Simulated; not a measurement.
NaH₄IO₂ in space group P-1 (No. 2; Pearson symbol aP16) at seven volumes, DFT-r²SCAN+D4 with PAW potentials, shape and atoms relaxed at each. One row is withheld.

```tsv
V (Å³/atom)	P (GPa)	gap on the k-mesh (eV)
13.646	1.91	4.63
14.095	1.16	4.55
14.545	?	?
14.995	0.00	4.38
15.445	-0.44	4.29
15.895	-0.83	4.21
16.345	-1.14	4.14
```

Q: Fit the shown pressures and predict the withheld one.

A: Third-order Birch–Murnaghan: P = (3/2)B₀(x^(7/2) − x^(5/2))[1 + (3/4)(B′ − 4)(x − 1)] with x = (V₀/V)^(2/3). Least squares on the six rows gives V₀ = 14.996 Å³/atom, B₀ = 16.21 GPa, B′ = 4.69. At V = 14.545, x = 1.0206 and P = 0.53 GPa. The run itself gave 0.53 GPa.

Q: Do the same for the gap.

A: A parabola in y = ln(V/V₀) gives E_g = 4.38 + (-2.8)y + (0)y² eV; at y = -0.0305 that is 4.46 eV. The run gave 4.47 eV.

The first step of the workflow began from a Materials Project structure, measured or hypothetical; the Crystallography Open Database files this formula in space group No. 2, but the cells were not matched. Whether it is the stable phase at ambient conditions was not checked. Symmetry was held in the r²SCAN+D4 relaxation; whether a distortion lowers the energy is not shown. Scalar-relativistic: spin–orbit coupling is off unless named, which matters more the heavier the elements.

Potentials: the later of the program's two PAW sets.
